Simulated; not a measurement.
**From formation energies to a reaction energy: Al2Fe**

The calculation used DFT PBE, scalar-relativistic, plane waves, PAW. Settings: cutoff 420 eV, Γ-centred meshes spaced at most about 0.3 Å⁻¹, and about 0.25 Å⁻¹ or finer for metals (2π included), Gaussian smearing. Spin is collinear in cells that carry moments; the others ran without spin or lost their moments.

Energies over the elements count from the elements' standard structures at the same level, with no fitted energy shifts.

Temperature and zero-point effects are left out. The magnetic state reached may not be the lowest.

A trial structure of Al2Fe (reached from: YbSi2 type (P6/mmm); relaxed: space group P6/mmm (No. 191), a = 4.252 Å, c = 2.582 Å) has a formation energy of -0.002 eV/atom. At its composition the lowest mixture among the elements and 6 reference phases computed alike (others may be missing) consists of these:

```
         phase             source  ΔE_f (eV/atom)
  AlFe (Pm-3m)  Materials Project          -0.316
Al13Fe4 (C2/m)  Materials Project          -0.322
```

Question: Write the balanced decomposition and find its energy per atom, per formula unit and per mole of formula units.

Answer: Balancing Al and Fe gives 9 Al2Fe → 5 AlFe + Al13Fe4. The left side holds 27 atoms, and the products take 10/27 (AlFe) and 17/27 (Al13Fe4) of them. The mixture therefore lies at 10/27 × (-0.316) + 17/27 × (-0.322) = -0.320 eV/atom. The reaction energy is -0.320 − (-0.002) = -0.318 eV/atom. Times 3 atoms that is -0.954 eV per Al2Fe, and times 96.485 it is -92 kJ per mole of Al2Fe. Decomposition is downhill, so the trial structure is unstable against this mixture.
